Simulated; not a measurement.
Monolayer CoH2Si2 (H-capped MSi2 (111) trilayer-type, P-3m1 in the vacuum cell, 5 atoms) under equal strain ε along x and y, atoms relaxed, PBE in a plane-wave PAW code. Strained cells keep size and symmetry, so buckling is not allowed; words on stability below refer to the unstrained layer.

```csv
ε (%),tension xx (N/m)
-4,?
-2,-2.19
0,0.00
2,1.83
4,3.43
```

Task: Fit the shown tensions and predict the withheld one.

Result: A parabola gives σ = -0.02 + 100.8ε + (-369)ε² N/m, whose slope estimates C11 + C12. At ε = -0.04 that is -4.64 N/m. The run itself gave -4.03 N/m. The layer's magnetism changes along the way: the Co moment is 0.71 μB unstrained, 0.62 μB at -2 % and only 0.44 μB at -4 %, so a parabola through the other points need not hold there.

The layer was typed in or built on a layer type; whether it exists free-standing was not checked. Symmetry was held in the PBE relaxation; whether a distortion lowers the energy is not shown. Spin order of the final state: ferromagnetic, chosen from 3 collinear starts compared on coarse meshes (ties went to the first, and starts can fall back to one state), not a proven ground state.

Potentials: the later of the program's two PAW sets.
